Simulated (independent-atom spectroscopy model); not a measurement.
X-ray fluorescence of LaMo₆Se₈

Material: LaMo₆Se₈, density 6.965 g/cm³ (from a DFT-relaxed cell). Calculated with the Sherman equation for a thick sample under monochromatic light: primary fluorescence only, ideal detector. Only a fixed set of main lines is modelled (Kα, Kβ; from Sc Lℓ, Lη, Lα, Lβ1-4,6,15, Lγ1-3; from Gd Mα and Mβ, which are rough), and Siegbahn partners within 80 eV are merged at their weighted mean. Lines under 1 keV or 0.3 % are left out.

Conditions: 17.479 keV photons, incidence 90°, take-off 30° from the surface.

```
energy (keV)  assignment  relative intensity  depth (μm)
      11.208    Se Kα1,2               100.0         9.0
      12.494    Se Kβ1,3                18.3          11
      12.652      Se Kβ2                 1.0          11
```

The depth is the 1/e sampling depth of each line in this geometry.

No peak is listed for La, Mo: its lines are not excited, lie outside the range or fall under the cut.
